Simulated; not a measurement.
Sn:
```
Sn
1.0
    6.80428     0.00000     0.00000
    0.00000     6.80428     0.00000
    0.00000     0.00000    28.00000
Sn
4
Direct
  0.78987   0.50000   0.51077
  0.21013   0.50000   0.51077
  0.50000   0.78987   0.48923
  0.50000   0.21013   0.48923
```
The layer is periodic in x and y and isolated along z.

Relaxed with PBE. Special points in fractions of this cell's reciprocal vectors: M (0.500, 0.500, 0.000); Γ (0.000, 0.000, 0.000); X (0.000, 0.500, 0.000).

### Question
List the band energies nearest the Fermi level at these points for PBE with spin–orbit coupling in a plane-wave PAW code.

### Answer
In eV from the Fermi level; about four levels below and three above (degenerate sets whole), none deeper than 8.9 eV; points with the same levels are listed once.

```tsv
k	below	above
M	-0.11 -0.11 -0.05 -0.05	1.64 1.64 2.74 2.74
Γ	-1.59 -1.59 -0.84 -0.84	0.50 0.50 0.61 0.61
X	-1.33 -1.33 -0.14 -0.14	0.02 0.02 1.16 1.16
```

Space group P-4m2. The layer was typed in or built on a layer type; whether it exists free-standing was not checked. Symmetry was held in the PBE relaxation; whether a distortion lowers the energy is not shown.

Potentials: the later of the program's two PAW sets.
